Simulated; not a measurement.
BeF2 in space group P3_121 (No. 152; Be on 3a, F on 6c) at seven volumes, DFT-r²SCAN with PAW potentials, shape and atoms relaxed at each. One row is withheld.

```tsv
V (Å³/atom)	P (GPa)	gap on the k-mesh (eV)
9.848	3.11	9.84
10.173	?	?
10.497	0.82	9.56
10.822	0.00	9.44
11.147	-0.63	9.32
11.471	-1.17	9.21
11.796	-1.51	9.11
```

Q: Fit the shown pressures and predict the withheld one.

A: P = (3/2)B₀(x^(7/2) − x^(5/2))[1 + (3/4)(B′ − 4)(x − 1)] with x = (V₀/V)^(2/3). Least squares on the six rows gives V₀ = 10.822 Å³/atom, B₀ = 24.0 GPa, B′ = 6.88. At V = 10.173, x = 1.0421 and P = 1.83 GPa. The run itself gave 1.85 GPa.

Q: Do the same for the gap.

A: A parabola in y = ln(V/V₀) gives E_g = 9.44 + (-4.0)y + (3)y² eV; at y = -0.0618 that is 9.70 eV. The run gave 9.70 eV.

The workflow started from an entry of the Crystallography Open Database (COD), which files this formula under 4 space groups. Its standing as an ambient phase is unchecked. Symmetry was held in the r²SCAN relaxation; whether a distortion lowers the energy is not shown.

Potentials: the later of the program's two PAW sets.
